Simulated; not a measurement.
YN:
```yaml
crystal:
  lattice:
    - [0.00000, 2.44785, 2.44785]
    - [2.44785, 0.00000, 2.44785]
    - [2.44785, 2.44785, 0.00000]
  atoms:
    - { symbol: Y, position: [0.00000, 0.00000, 0.00000] }
    - { symbol: N, position: [0.50000, 0.50000, 0.50000] }
```

Relaxed with r²SCAN. Special points in fractions of this cell's reciprocal vectors: Γ (0.000, 0.000, 0.000); X (0.500, 0.000, 0.500); U (0.625, 0.250, 0.625); K (0.375, 0.375, 0.750); L (0.500, 0.500, 0.500); W (0.500, 0.250, 0.750).

Question: List the band energies nearest the valence-band maximum at these points for the unnamed program at the r²SCAN level (PAW).

Answer: In eV from the valence-band maximum; about four levels below and three above (degenerate sets whole), none deeper than 8.9 eV; points with the same levels are listed once.

| k | below | above |
|---|---|---|
| Γ | 0.00 0.00 0.00 | 3.55 3.55 3.55 |
| X | -1.53 -0.40 -0.40 | 0.58 7.31 7.73 |
| U | -2.17 -1.60 -1.34 | 2.86 6.78 7.50 |
| L | -4.05 -2.28 -2.28 | 6.21 6.85 6.85 |
| W | -2.18 -1.53 -1.53 | 4.44 4.44 7.78 |

Space group Fm-3m (rock salt). The cell was relaxed with r²SCAN under the symmetry of its start. No spin polarisation was allowed. Spin–orbit coupling is left out wherever it is not named.

Potentials: the later of the program's two PAW sets.
